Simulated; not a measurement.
ZrAs4Ge2:
```xyz
7
Lattice="3.8636 0.0000 0.0000 -1.9318 3.3460 0.0000 0.0000 0.0000 47.0000" Properties=species:S:1:pos:R:3 pbc="T T F"
As     0.0000     2.2306    18.4193
Ge     1.9318     1.1153    19.5271
As     1.9318     1.1153    21.9496
Zr     0.0000     0.0000    23.5000
As     0.0000     2.2306    25.0504
Ge     0.0000     2.2306    27.4729
As     1.9318     1.1153    28.5807
```
Free-standing layer in the xy plane with vacuum along z and no interaction between images.

Relaxed with PBE.

### Question
All from plane-wave PAW PBE, unless another level is named. Give the electronic character.

### Answer
metallic.

### Question
And the gap with spin–orbit coupling?

### Answer
none.

### Question
Give the work function.

### Answer
4.57 eV.

Space group P-3m1 (MA2Z4 (octahedral core, outer Z over the far inner Z)-type). The layer was typed in or built on a layer type; whether it exists free-standing was not checked. Symmetry was held in the PBE relaxation; whether a distortion lowers the energy is not shown. No spin polarisation was allowed. Spin–orbit coupling is left out wherever it is not named.

Potentials: the later of the program's two PAW sets.
